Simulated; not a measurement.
Relaxed candidate structures of LiNbO₃:

A. P-6m2 (No. 187), hP10; a = 3.433 Å, b = 3.433 Å, c = 12.152 Å, α = 90.00°, β = 90.00°, γ = 120.00°; Li 1a (0.000, 0.000, 0.000); Li 1d (0.333, 0.667, 0.500); Nb 2g (0.000, 0.000, 0.290); O 2i (0.667, 0.333, 0.385); O 2g (0.000, 0.000, 0.144); O 2h (0.333, 0.667, 0.278); non-magnetic

B. R3c, hexagonal axes (No. 161), hR10, AFLOW prototype ABC3_hR10_161_a_a_b (as in LiNbO3); a = 5.135 Å, b = 5.135 Å, c = 13.825 Å, α = 90.00°, β = 90.00°, γ = 120.00°; Li 6a (0.000, 0.000, 0.203); Nb 6a (0.000, 0.000, 0.485); O 18b (0.011, 0.380, 0.254); non-magnetic

C. Cm (No. 8), mS20; a = 10.231 Å, b = 3.812 Å, c = 6.746 Å, α = γ = 90.00°, β = 93.96°; non-magnetic

D. R-3, hexagonal axes (No. 148), hR10; a = b = 5.195 Å, c = 14.179 Å, α = β = 90.00°, γ = 120.00°; Li 6c (0.000, 0.000, 0.357); Nb 6c (0.000, 0.000, 0.144); O 18f (0.317, 0.029, 0.245); non-magnetic

Task: Put the candidates in order of energy per atom, lowest first, for PBEsol (plane waves to 420 eV, PAW, scalar-relativistic).

Result: B (reference, the lowest of the structures calculated here), D (+24 meV/atom), C (+79 meV/atom), A (+391 meV/atom)

Task: Give each candidate's band gap.

Result: No candidate is metallic. A: 2.49 eV (no spin-orbit coupling); B: 3.51 eV (no spin-orbit coupling); C: 2.61 eV (no spin-orbit coupling); D: 3.98 eV (no spin-orbit coupling).

2 runs with a doubtful electronic state, a coarser numerical grid, an end not at rest or a source that can't be used are left out. Each run could gain symmetry but not lose that of its start, so entries can be saddle points. From databases, or of a type measured for this composition: R3c, hR10, non-magnetic (the ferroelectric phase of LiNbO₃ known at room temperature); R-3, hR10, non-magnetic; the others are generated cells (placed on structure types, drawn at random, substituted or restacked) that were not matched to a known phase here. Each structure is listed in the lowest spin state found for it. Static energies at zero pressure. Each cell has its own k-point mesh; energy differences are given only to the digits this allows. No spin polarisation in the result. Gaps of cells over 8 atoms come from the SCF mesh and high-symmetry points alone.
